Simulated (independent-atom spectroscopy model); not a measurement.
Simulated: specular X-ray reflectivity by Parratt recursion with Névot-Croce roughness and Henke factors; no beam divergence or background; θ is the grazing angle of incidence, not 2θ. Photon energy 6930.3 eV (λ = 1.7890 Å).

**Question.** A film of Bi₂Se₃ lies on InP (density 4.81 g/cm³, roughness 0.14 nm). What thickness, density and surface roughness give this curve?

| θ (°) | log₁₀ R |
| --- | --- |
| 0.07 | -0.02 |
| 0.09 | -0.02 |
| 0.11 | -0.03 |
| 0.13 | -0.04 |
| 0.15 | -0.04 |
| 0.17 | -0.05 |
| 0.19 | -0.06 |
| 0.21 | -0.06 |
| 0.23 | -0.07 |
| 0.25 | -0.08 |
| 0.27 | -0.10 |
| 0.29 | -0.11 |
| 0.31 | -0.13 |
| 0.33 | -0.17 |
| 0.35 | -0.22 |
| 0.37 | -0.33 |
| 0.39 | -0.53 |
| 0.41 | -0.75 |
| 0.43 | -0.93 |
| 0.45 | -1.08 |
| 0.47 | -1.26 |
| 0.49 | -1.32 |
| 0.51 | -1.46 |
| 0.53 | -1.61 |
| 0.55 | -1.63 |
| 0.57 | -1.72 |
| 0.59 | -1.90 |
| 0.61 | -1.93 |
| 0.63 | -1.94 |
| 0.65 | -2.09 |
| 0.67 | -2.22 |
| 0.69 | -2.19 |
| 0.71 | -2.22 |
| 0.73 | -2.38 |
| 0.75 | -2.49 |
| 0.77 | -2.44 |
| 0.79 | -2.47 |
| 0.81 | -2.64 |
| 0.83 | -2.74 |
| 0.85 | -2.67 |
| 0.87 | -2.68 |
| 0.89 | -2.85 |
| 0.91 | -2.98 |
| 0.93 | -2.90 |
| 0.95 | -2.88 |
| 0.97 | -3.03 |
| 0.99 | -3.21 |
| 1.01 | -3.14 |
| 1.03 | -3.08 |
| 1.05 | -3.19 |

**Answer.** The curve was made with thickness 56 nm, density 6.36 g/cm³ and roughness 0.69 nm. In a fit the fringe spacing fixes the thickness, the fringe contrast, and the critical angle where the film's is the higher one, the density, and the decay at high angle the roughness. Three successive clear minima on this grid, from 0.83° to 0.99°, give λ/(2Δsin θ) ≈ 64 nm without a refraction correction.
